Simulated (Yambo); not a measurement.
Material: GaAlN2 (space group P3m1, No. 156) under biaxial strain of +1 % along x and y, z relaxed; a = 3.178 Å, b = 3.178 Å, c = 5.072 Å, α = 90.00°, β = 90.00°, γ = 120.00° (4 atoms in the cell). The PBEsol cell relaxed from Materials Project entry mp-1228894 was given a biaxial strain of +1 % along x and y, z relaxed, and the atoms were relaxed again.

With norm-conserving PBE (stringent potentials; Quantum ESPRESSO, 114 Ry, scalar-relativistic), the gap between the mesh's edge points (Γ → Γ) is 2.837 eV.

Estimate the G0W0 gap between the same points from Yambo (6×6×2 Γ-centred k mesh, bands 5 to 197 and a 15 Ry block in the screening, 197 bands in G with the Bruneval-Gonze terminator, plasmon pole fitted at 27.2 eV).

The correction is 1.215 eV, giving 4.051 eV, 1.4 times the PBE value.  Convergence of the G0W0 settings was not tested. Spin-orbit splittings are left out.

The structure is a Materials Project entry; no match was found in the copy of COD used, and its stability was not checked.
